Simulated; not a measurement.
# Two states of MnGa2S4

```xyz
7
Lattice="3.6554 0.0000 0.0000 -1.8277 3.1656 0.0000 0.0000 0.0000 12.0605" Properties=species:S:1:pos:R:3 pbc="T T T"
Mn    0.0000    0.0000    6.0303
Ga   -0.0002    2.1105    2.5231
Ga    1.8279    1.0551    9.5375
S    -0.0002    2.1105   10.4854
S     1.8279    1.0551    1.5751
S    -0.0002    2.1105    4.7362
S     1.8279    1.0551    7.3244
```

The numbers come from plane-wave PAW DFT: r2SCAN, with U_eff = 3.83 eV on Mn d (all-electron-ortho-atomic projectors), 500 eV, 7×7×2 Γ-centred k points, fermi-dirac occupations (width 0.1 eV). Nothing was relaxed.

State A: no moments (no spin polarisation). State B: Mn1 up (collinear spin).

Question: Compare the two self-consistent states.

Answer: State B is lower by 601.5 meV an atom at zero smearing; in free energy at this smearing B lies -593.3 meV an atom from A.

```json
{"state": "A", "free energy (meV/atom)": "593.3", "largest moment in a small sphere (μB)": "0.00", "net moment (μB/cell)": "0.00", "gap on mesh (eV)": "metal", "pressure (GPa)": "-1.7", "largest force (eV/Å)": "0.68"}
{"state": "B", "free energy (meV/atom)": "0.0", "largest moment in a small sphere (μB)": "4.38", "net moment (μB/cell)": "5.00", "gap on mesh (eV)": "0.69", "pressure (GPa)": "5.1", "largest force (eV/Å)": "1.33"}
```

Origin: a known structure type with other elements, at an estimated volume, so it need not be a known compound. Caveats: the state breaks the symmetry of the cell; odd electron count without spin polarisation, so a magnetic state may lie lower.

Timing: of two timed runs behind this (inputs of 7 atoms), the shorter took 2 min of wall time and the longer 2.9 min, on one thread (processor not recorded). The program was a development build.
